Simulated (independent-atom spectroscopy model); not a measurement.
X-ray reflectivity of TiN / ZnO / AlN / MgO

Calculated: specular X-ray reflectivity by Parratt recursion with Névot-Croce roughness and Henke factors; no beam divergence or background; θ is the grazing angle of incidence, not 2θ. Photon energy 6930.3 eV; layers from the top.

```csv
layer,density (g/cm³),thickness (nm),roughness of its top (nm)
TiN,5.08,47.6,0.2
ZnO,5.05,2.63,0.41
AlN,3.24,35,0.18
MgO,3.58,substrate,0.28
```

```tsv
θ (°)	log₁₀ R
0.06	-0.01
0.07	-0.01
0.08	-0.02
0.09	-0.02
0.1	-0.02
0.11	-0.02
0.12	-0.03
0.13	-0.03
0.14	-0.03
0.15	-0.03
0.16	-0.04
0.17	-0.04
0.18	-0.04
0.19	-0.04
0.2	-0.05
0.21	-0.05
0.22	-0.05
0.23	-0.06
0.24	-0.06
0.25	-0.07
0.26	-0.07
0.27	-0.08
0.28	-0.09
0.29	-0.09
0.3	-0.10
0.31	-0.11
0.32	-0.13
0.33	-0.14
0.34	-0.17
0.35	-0.21
0.36	-0.27
0.37	-0.38
0.38	-0.52
0.39	-0.61
0.4	-0.71
0.41	-0.85
0.42	-0.98
0.43	-1.05
0.44	-1.04
0.45	-1.06
0.46	-1.16
0.47	-1.34
0.48	-1.45
0.49	-1.42
0.5	-1.38
0.51	-1.40
0.52	-1.47
0.53	-1.56
0.54	-1.66
0.55	-1.77
0.56	-1.82
0.57	-1.77
0.58	-1.70
0.59	-1.70
0.6	-1.78
0.61	-1.93
0.62	-2.06
0.63	-2.08
0.64	-2.05
0.65	-2.03
```

The reflectivity stays below one half from 0.37° on. Away from its ends the grid shows 3 minima deeper than 0.02 in log₁₀ R, and log₁₀ R is -2.0 at 0.65°.
